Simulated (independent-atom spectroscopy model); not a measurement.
# La₂Ti₂O₇: photoelectron survey

Material: La₂Ti₂O₇, density 5.781 g/cm³ (from a DFT-relaxed cell). Peak areas are calculated for a homogeneous solid (computed cross sections, dipole angular factors, TPP-2M paths, tabulated binding energies of the elements, no chemical shifts). The TPP-2M gap parameter is set to 0, which shortens the paths if the solid is an insulator. Listed are full shells bound by more than 14 eV, with kinetic energy above 150 eV and area above 1 % of the strongest (a doublet is listed only if both partners pass the cuts on binding and kinetic energy, and then whole if its stronger partner passes 1 %); Auger lines and the 2s levels of N, O and F are left out, and shallow levels are bands in real solids.

Input settings:

```yaml
task: "xps"
elements: ["La", "Ti", "O"]
counts: [2, 2, 7]
density: 5.781   # g/cm^3
photon_energy: 1253.6   # eV
source_analyser_angle: 45   # deg
valence_electrons: 68
tpp_gap_parameter: 0.0   # eV
```

Conditions: photon energy 1253.6 eV, 45° between source and analyser.

```tsv
binding energy (eV)	assignment	relative intensity
16.8	La 5p3/2	2.8
19.3	La 5p1/2	1.4
32.6	Ti 3p	6.0
34.3	La 5s	1.4
58.7	Ti 3s	2.8
102.5	La 4d5/2	26.3
105.3	La 4d3/2	18.1
196.0	La 4p3/2	15.8
205.8	La 4p1/2	7.4
274.7	La 4s	5.8
453.8	Ti 2p3/2	28.5
460.2	Ti 2p1/2	14.6
532.0	O 1s	47.4
560.9	Ti 2s	12.8
836.0	La 3d5/2	100.0
853.0	La 3d3/2	67.4
```

**Question.** How do the shares of the listed intensity compare with the atomic fractions?

**Answer.** La: 68.7 % of the intensity, 18.2 % of the atoms; Ti: 18.1 % of the intensity, 18.2 % of the atoms; O: 13.2 % of the intensity, 63.6 % of the atoms. Subshell cross sections and mean free paths differ from peak to peak.
